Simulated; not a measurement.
A starting guess for SiC:

```xyz
2
Lattice="2.4423 0.0000 0.0000 0.0000 2.4423 0.0000 0.0000 0.0000 2.4423" Properties=species:S:1:pos:R:3 pbc="T T T"
Si     0.0000     0.0000     0.0000
C      1.2211     1.2211     1.2211
```

Task: What pressure does DFT-PBE with PAW potentials find here?

Result: 67.4 GPa.

Task: Cell and atoms are relaxed under the start's symmetry. What changes?

Result: The volume grows by 26.9 % and the energy changes by -328 meV/atom; space group Pm-3m. Structure at the end of this first relaxation, on a coarse k-mesh:
```xyz
2
Lattice="2.6443 0.0000 0.0000 0.0000 2.6443 0.0000 0.0000 0.0000 2.6443" Properties=species:S:1:pos:R:3 pbc="T T T"
Si     0.0000     0.0000     0.0000
C      1.3221     1.3221     1.3221
```

A made-up cell: these elements were put on the sites of a structure type; neither database checked (COD, Materials Project) lists it. It is not the phase usual at ambient conditions (space group No. 186, 216). The PBE relaxation kept the symmetry of its start; whether a distortion lowers the energy is not shown.

Potentials: the later of the program's two PAW sets.
